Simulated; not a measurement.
CdBr$_{2}$:
```cif
data_Br6Cd3
_chemical_formula_sum 'Cd3 Br6'
_space_group_name_H-M_alt 'R-3m :H'
_space_group_IT_number 166
_space_group_name_Hall '-R 3 2"'
_cell_length_a 3.99646
_cell_length_b 3.99646
_cell_length_c 19.08177
_cell_angle_alpha 90.000
_cell_angle_beta 90.000
_cell_angle_gamma 120.000
loop_
_atom_site_label
_atom_site_type_symbol
_atom_site_symmetry_multiplicity
_atom_site_Wyckoff_symbol
_atom_site_fract_x
_atom_site_fract_y
_atom_site_fract_z
_atom_site_occupancy
Cd1 Cd 3 a 0.00000 0.00000 0.00000 1
Br1 Br 6 c 0.00000 0.00000 0.25146 1
```
(The calculation used a cell of 3 atoms; values per cell refer to that cell.)

Relaxed at zero pressure with plane-wave PAW r²SCAN+D4.

The volume is raised by 3 % and shape and atoms relax at that volume. What pressure results, and how do the axes share the change?

-0.4 GPa; a 0.4 %, b 0.4 %, c 2.2 %; the energy rises by 1 meV/atom.

The gap sampled on the k-mesh is 3.47 eV before. And after?

3.50 eV.

Give the new structure.


Space group R-3m, hexagonal axes (No. 166); a = b = 4.012 Å, c = 19.505 Å, α = β = 90.00°, γ = 120.00°

```json
[
 {"atom": "Cd", "site": "3a", "symmetry": "-3m", "x": "0.0000", "y": "0.0000", "z": "0.0000"},
 {"atom": "Br", "site": "6c", "symmetry": "3m", "x": "0.0000", "y": "0.0000", "z": "0.2533"}
]
```

The phase is kept; no other phase was compared at this pressure.

The workflow started from a Materials Project entry (that database holds measured and hypothetical structures alike); the Crystallography Open Database files this formula in space group No. 166, but the cells were not matched. Its standing as an ambient phase is unchecked. Symmetry was held in the r²SCAN+D4 relaxation; its stability against distortions is not shown here. Scalar-relativistic: spin–orbit coupling is off unless named, which matters more the heavier the elements.

Potentials: the later of the program's two PAW sets.
